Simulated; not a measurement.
Starting cell, ZrS$_{2}$ (CdI2 type):

```
CELL_PARAMETERS angstrom
      3.67430     0.00000     0.00000
     -1.83715     3.18204     0.00000
      0.00000     0.00000     5.86030
ATOMIC_POSITIONS crystal
  Zr 0.00000 0.00000 0.00000
  S  0.33333 0.66667 0.24615
  S  0.66667 0.33333 0.75385
```

In each cell atom 3 (S, nearest neighbour Zr at 2.565 Å; its periodic images, 3.7 Å or more away, move with it) moves by s·(0.707, 0.707, 0.000) (along Cartesian [110]), the rest being held.

Method: r2SCAN+rVV10 (plane waves to 500 eV, PAW, scalar-relativistic). k mesh 8×8×5 (Γ-centred), Fermi-Dirac smearing 0.05 eV. E stands for the smeared free energy. ZrS2 is run without spin polarisation. ZrS2 was relaxed with its symmetry unable to fall. ΔE is measured from the undisplaced structure.

The scan covers s from -0.510 to 0.510 Å in 11 points.

Is this a single well or a double well?

A single well with its minimum at or next to zero displacement.

Is the energy the same for displacements of ±0.510 Å, and if not, which side lies higher?

Not even: the negative side lies higher at ±0.510 Å. With its periodic images moving along, the atom's site symmetry in this cell is 3m..

What force acts on the atom along the line at s = -0.510 Å?

3.86 eV/Å.

What is the energy change at s = 0.510 Å?

488 meV/cell.

What is the force constant k = d²E/ds² of this move at s = 0?

4.76 eV/Å².

(For displaced atoms, the force is minus the slope of the energy, and its curvature is a force constant, which sets phonon frequencies.)
